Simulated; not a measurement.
Input:

MgO:
```yaml
crystal:
  lattice:
    - [3.28601, 0.00000, 0.00000]
    - [-1.64301, 2.84577, 0.00000]
    - [0.00000, 0.00000, 5.04424]
  atoms:
    - { symbol: Mg, position: [0.66667, 0.33333, 0.00951] }
    - { symbol: Mg, position: [0.33333, 0.66667, 0.50951] }
    - { symbol: O, position: [0.66667, 0.33333, 0.61569] }
    - { symbol: O, position: [0.33333, 0.66667, 0.11569] }
```

This is the HSE06-relaxed structure.

Problem. All from plane-wave PAW HSE06, unless another level is named. Estimate the band gap.

Solution. 5.17 eV (direct).

Problem. What about the valence-band maximum?

Solution. at Γ.

Space group P6_3mc (wurtzite). The cell is a constructed one: a structure type filled with these elements; the Crystallography Open Database copy checked does not list it. It is not the phase usual at ambient conditions (space group No. 225). Symmetry was held in the HSE06 relaxation; its stability against distortions is not shown here. The hybrid was solved on a coarse mesh, the path and, where they were found, the r²SCAN edge points; its band edges are the extreme levels among these.

Potentials: the later of the program's two PAW sets.
